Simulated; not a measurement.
SrHfO₃ (cubic perovskite)

```xyz
5
Lattice="4.1058 0.0000 0.0000 0.0000 4.1058 0.0000 0.0000 0.0000 4.1058" Properties=species:S:1:pos:R:3 pbc="T T T"
Sr     2.0529     2.0529     2.0529
Hf     0.0000     0.0000     0.0000
O      0.0000     2.0529     0.0000
O      2.0529     0.0000     0.0000
O      0.0000     0.0000     2.0529
```

This relaxed cell (volume V₀) is scaled evenly in all directions, its shape held. Symmetry pins the atoms to their sites.

Calculation: PBEsol (plane waves to 420 eV, PAW, scalar-relativistic). k mesh 8×8×8 (Γ-centred), Fermi-Dirac smearing 0.05 eV. Energies are smeared free energies. Stress and pressure are positive under compression. Spin-orbit coupling is left out, though Hf is heavy. SrHfO3 is run without spin polarisation. SrHfO3 was relaxed with its symmetry unable to fall. The zero of ΔE is the relaxed starting cell.

```
V (Å³/atom)  ΔE (meV/atom)
-----------  -------------
11.628               257.2
12.182               133.3
12.735                54.8
13.289            withheld
13.843                 0.0
14.397                11.0
14.950                41.2
15.504                86.9
16.058               145.1
```

**Question.** Fit a third-order Birch-Murnaghan form (E₀, V₀, B₀, B₀′ free) to the given rows and predict ΔE at V = 13.289.

**Answer.** Least squares on the 8 given rows: ΔE = E₀ + (9V₀B₀/16)·y²·[2 + (B₀′ − 4)y], y = (V₀/V)^(2/3) − 1, with V₀ = 13.843 Å³/atom, B₀ = 170.8 GPa (160.2 GPa = 1 eV/Å³; the term in eV is multiplied by 1000), B₀′ = 4.32, E₀ = 0.02 meV/atom; root-mean-square residual 0.04 meV/atom. At 13.289 the fit gives 12.7 meV/atom; the calculation gives 12.7 meV/atom, the same to the digits shown. For the pressure the fit gives 7.6 GPa against the computed 7.6 GPa.

(A scan under strain: stresses follow from slopes of the energy per volume, elastic moduli from its curvatures.)
